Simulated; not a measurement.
CdSiP₂ (chalcopyrite)

```
CELL_PARAMETERS angstrom
     -2.84718     2.84718     5.24082
      2.84718    -2.84718     5.24082
      2.84718     2.84718    -5.24082
ATOMIC_POSITIONS crystal
  Cd 0.75000 0.25000 0.50000
  Cd 0.00000 0.00000 0.00000
  Si 0.25000 0.75000 0.50000
  Si 0.50000 0.50000 0.00000
  P  0.17117 0.12500 0.54617
  P  0.57883 0.62500 0.45383
  P  0.37500 0.82883 0.95383
  P  0.87500 0.42117 0.04617
```

The slice is a (001) plane (indices of the conventional cell) through the point (0.750, 0.250, 0.500) (fractional), spanned by u = [101] and v = [011] in vectors of this cell: u (5.69 Å) and v (5.69 Å, at 90° to u). It covers one period; positions are fractions (u, v).

The numbers are results of r2SCAN (plane waves to 500 eV, PAW, scalar-relativistic), not measurements. k mesh 8×8×8. Inside the PAW spheres the values are not all-electron values, and peaks at nuclei hang on which shells count as valence. CdSiP2 was relaxed with its symmetry unable to fall. Relaxed CdSiP2 has the space group of a phase filed in the COD or a table of measured cells, and wasn't matched to it further.

Problem. Around which element is the density of the lowest conduction band (whole band as if filled, smooth part) largest on this plane?

Solution. Si. Mean over a disc round each atom, of radius 0.45 times the shortest bond: Si 0.030, Cd 0.005 e/Å³.

Problem. Predict the map of the density of the lowest conduction band (whole band as if filled, smooth part) on the slice.

Solution. 
```
|:.   ...                 ...   .|
|    ....     .................  |
|  ............................  |
|  ............................. |
|........:::::.......::::::......|
|......::::::::....:::::::::.....|
|.....:::----:::::::::----::.....|
|  ...::-----::::::--------::..  |
|  ...::----------======---::..  |
|  ...::--======++*++===---::..  |
|  ...::--===+*##%%##*==---::..  |
|  ...:::-==*#%@@@@@%#+=-::::..  |
|  ....::-=+#%@@@@@@@%*=-:::.... |
|  ....::-=+#@@@###@@@#=-::..... |
|  .....::=*%@@#***#@@#+-::..... |
|  .....::-+%@@#***#@@%+-::..... |
|  .....::-+#@@#***#@@%*=::..... |
|  .....::-=#@@@###@@@#+=-::.... |
|  ....:::-=*%@@@@@@@%#+=-::.... |
|   ..::::-=+#%@@@@@%#*==-:::... |
|   ..::---==*##%%##*+===--::... |
|   ..::---===++*++======--::... |
|   ..::---======----------::... |
|   ..::--------::::::-----::... |
|......::----:::::::::----:::....|
|......:::::::::....::::::::.....|
|.......::::::.......:::::.......|
|  ............................. |
|   ............................ |
|   .................     ....   |
|:.   ...                 ...   .|
|=:   ...                 ...   :|
```
Scale: ten equal steps from 0.001 (start of ' ') to 0.035 (end of '@'), in the order ' .:-=+*#%@'. Values: density of the lowest conduction band (whole band as if filled, smooth part) in e/Å³. The map has 32 points along u (one character each, u = 0 at the left) and 32 along v (v = 0 in the bottom row).
